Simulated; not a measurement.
BaF2 (fluorite, Fm-3m), the unnamed program at the PBEsol level (PAW). The conduction-band minimum lies at Γ, with 1 equivalent valley. Second derivatives d²E/dk² of the lowest band at one valley (eV·Å²), along Cartesian directions:

```
direction  d²E/dk²
---------  -------
[100]        15.84
[010]        15.84
[001]        15.84
[110]        15.84
[101]        15.84
[011]        15.84
```

### Question
Find the principal effective masses, the density-of-states mass and the conductivity mass.

### Answer
Off-diagonal terms follow from H_xy = H[110] − (H_xx + H_yy)/2, and m*/mₑ = 7.620 eV·Å² over each eigenvalue: 0.48, 0.48, 0.48. One valley's DOS mass (m₁m₂m₃)^(1/3) = 0.48, conductivity mass 3/(Σ 1/mᵢ) = 0.48 mₑ.

### Question
What effective density of states Nc follows at 300 K for parabolic valleys?

### Answer
Nc = 2.509e19 × 1 × (0.48)^(3/2) ≈ 8.3e18 cm⁻³.

### Question
With the computed static dielectric constant 8.50 (mean of the diagonal), estimate a hydrogenic donor's binding energy and radius.

### Answer
E = 13.606 eV × 0.48/8.50² ≈ 90 meV; a = 0.529 Å × ε/m* ≈ 9.4 Å. Semilocal masses tend to be too small when the gap is underestimated.

The PBEsol relaxation kept the symmetry of its start. Spin–orbit coupling is left out wherever it is not named.

Potentials: the earlier of the program's two PAW sets. The files were generated under PBE; for other functionals the program regenerates the frozen cores, and for LDA and PBEsol the local potential too.
